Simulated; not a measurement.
Input, command and steps of a relaxation.

```yaml
crystal:
  lattice:
    - [4.3295568639, 0.0, 0.0]
    - [0.0, 4.3295568639, 0.0]
    - [0.0, 0.0, 14.5570039861]
  atoms:
    - { symbol: Ba, position: [0.0, 0.0, 0.368062532] }
    - { symbol: Ba, position: [0.5, 0.5, 0.131937468] }
    - { symbol: Ba, position: [0.5, 0.5, 0.868062532] }
    - { symbol: Ba, position: [0.0, 0.0, 0.631937468] }
    - { symbol: Cd, position: [0.0, 0.0, 0.0] }
    - { symbol: Cd, position: [0.5, 0.5, 0.5] }
basis:
  ecutwfc: 420
kpoints:
  mp_grid: { grid: [8, 8, 4] }
hamiltonian:
  xc: pbesol
scf:
  occupations: { method: gaussian, width: 0.1 }
output:
  forces: true
  stress: true
  eigenvalues: true
  write_density: true
  write_potential: true
  elf: true
  volumetric_format: npy
relax:
  adjacent_minimum: "off"
  f_tol: 0.008
  max_steps: 40
  cell: { stress_tol: 0.015, fix: [a, b, gamma] }
```

```bash
dft run input.yaml --threads 1 --pin off --max-ram 2560MiB --backend cpu --events-out ev --progress --plain --runs-dir out
```

Method: DFT PBEsol, scalar-relativistic, plane waves, PAW.

Of 6 frames 5 are shown, positions in Å and forces in eV/Å; the SCF threshold varies from step to step. Steps run on the plane waves of an earlier cell, with a Pulay correction in the pressure. The basis is chosen afresh for the last frame, the zero of the energies, and at times for earlier ones too; energy and pressure can step there, also at an unchanged geometry. Where two frames share a geometry here, they differ by under 2 meV/atom and 0.3 GPa. The mark taken_back stands on steps that the optimiser undid.

```xyz
6
Lattice="4.3296 0.0000 0.0000 0.0000 4.3296 0.0000 0.0000 0.0000 14.5570" Properties=species:S:1:pos:R:3:forces:R:3 pbc="T T T" step=1 free_energy_over_end_meV_per_atom=0.13 pressure_GPa=-0.77
Ba    0.0000    0.0000    5.3579    0.0000    0.0000    0.0051
Ba    2.1648    2.1648    1.9206    0.0000    0.0000   -0.0051
Ba    2.1648    2.1648   12.6364    0.0000    0.0000    0.0051
Ba    0.0000    0.0000    9.1991    0.0000    0.0000   -0.0051
Cd    0.0000    0.0000    0.0000    0.0000    0.0000    0.0000
Cd    2.1648    2.1648    7.2785    0.0000    0.0000    0.0000
6
Lattice="4.3296 0.0000 0.0000 0.0000 4.3296 0.0000 0.0000 0.0000 14.5095" Properties=species:S:1:pos:R:3:forces:R:3 pbc="T T T" step=2 free_energy_over_end_meV_per_atom=0.04 pressure_GPa=-0.74
Ba    0.0000    0.0000    5.3371    0.0000    0.0000    0.0090
Ba    2.1648    2.1648    1.9177    0.0000    0.0000   -0.0090
Ba    2.1648    2.1648   12.5918    0.0000    0.0000    0.0090
Ba    0.0000    0.0000    9.1725    0.0000    0.0000   -0.0090
Cd    0.0000    0.0000    0.0000    0.0000    0.0000    0.0000
Cd    2.1648    2.1648    7.2548    0.0000    0.0000    0.0000
6
Lattice="4.3296 0.0000 0.0000 0.0000 4.3296 0.0000 0.0000 0.0000 14.4410" Properties=species:S:1:pos:R:3:forces:R:3 pbc="T T T" step=3 free_energy_over_end_meV_per_atom=0.05 pressure_GPa=-0.66 taken_back
Ba    0.0000    0.0000    5.3187    0.0000    0.0000   -0.0259
Ba    2.1648    2.1648    1.9018    0.0000    0.0000    0.0259
Ba    2.1648    2.1648   12.5392    0.0000    0.0000   -0.0259
Ba    0.0000    0.0000    9.1223    0.0000    0.0000    0.0259
Cd    0.0000    0.0000    0.0000    0.0000    0.0000    0.0000
Cd    2.1648    2.1648    7.2205    0.0000    0.0000    0.0000
6
Lattice="4.3296 0.0000 0.0000 0.0000 4.3296 0.0000 0.0000 0.0000 14.4761" Properties=species:S:1:pos:R:3:forces:R:3 pbc="T T T" step=4 free_energy_over_end_meV_per_atom=-0.01 pressure_GPa=-0.70
Ba    0.0000    0.0000    5.3256    0.0000    0.0000    0.0009
Ba    2.1648    2.1648    1.9125    0.0000    0.0000   -0.0009
Ba    2.1648    2.1648   12.5636    0.0000    0.0000    0.0009
Ba    0.0000    0.0000    9.1505    0.0000    0.0000   -0.0009
Cd    0.0000    0.0000    0.0000    0.0000    0.0000    0.0000
Cd    2.1648    2.1648    7.2380    0.0000    0.0000    0.0000
6
Lattice="4.3296 0.0000 0.0000 0.0000 4.3296 0.0000 0.0000 0.0000 14.4561" Properties=species:S:1:pos:R:3:forces:R:3 pbc="T T T" step=6 free_energy_over_end_meV_per_atom=0.00 pressure_GPa=-0.69
Ba    0.0000    0.0000    5.3175    0.0000    0.0000    0.0002
Ba    2.1648    2.1648    1.9106    0.0000    0.0000   -0.0002
Ba    2.1648    2.1648   12.5455    0.0000    0.0000    0.0002
Ba    0.0000    0.0000    9.1386    0.0000    0.0000   -0.0002
Cd    0.0000    0.0000    0.0000    0.0000    0.0000    0.0000
Cd    2.1648    2.1648    7.2280    0.0000    0.0000    0.0000
```

It took 3.4 min on 1 thread of Arm Neoverse V1, with other jobs on the host, peak memory 0.72 GiB.